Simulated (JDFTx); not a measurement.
```json
{
  "surface": "CaGa2(1 0 -1 0), Ga outermost, slab composition Ca2Ga6",
  "bulk": "CaGa2, P6/mmm, lattice of mp-992 (not re-optimised)",
  "slab": "8 atoms in 8 planes, 1x1, 8.7 Å between the outermost planes",
  "in-plane cell": "4.239 × 4.416 Å, 18.72 Å²",
  "cell_height": "24.6 Å",
  "sampling": "6×6×1 k mesh, Fermi smearing 0.01 Ha, no spin polarisation"
}
```

Whether this polymorph is the ambient one wasn't checked.

Profiles through the double layer of this slab, charged, in CANDLE, water, 1 M NaF; PBE, GBRV ultrasoft potentials, plane waves to 20/100 Ha, a modified build of JDFTx. z is the height above the outermost atoms, φ the plane-averaged electrostatic potential energy of an electron (zero in the bulk liquid), ρ_b the bound charge of solvent and ions, s the cavity shape function (0 in the solid, 1 in the liquid).

```
z (Å)  n (e/Å³)     s  φ (eV)  ρ_b (10⁻³ e/Å³)
-----  --------  ----  ------  ---------------
0.91     0.0569  0.00  -1.133            -0.05
1.36     0.0185  0.01  -0.511            -1.84
1.82     0.0058  0.07  -0.098            -2.78
2.28     0.0018  0.25  -0.022             0.11
2.73     0.0005  0.52  -0.013             0.44
3.19     0.0002  0.78  -0.010             0.16
3.64     0.0001  0.95  -0.009             0.05
4.10     0.0000  1.00  -0.007             0.02
4.55     0.0000  1.00  -0.006             0.00
5.01     0.0000  1.00  -0.006             0.00
5.46     0.0000  1.00  -0.005             0.00
5.92     0.0000  1.00  -0.004             0.00
6.38     0.0000  1.00  -0.004             0.00
6.83     0.0000  1.00  -0.003             0.00
7.29     0.0000  1.00  -0.003             0.00
7.74     0.0000  1.00  -0.002             0.00
```

**Question.** Is the electrode positively or negatively charged, and roughly by how much?

**Answer.** Positively: σ = 2.8 μC/cm² per face. The liquid's bound charge is of the opposite sign overall, and far from the surface φ decays with the screening length (3.0 Å).
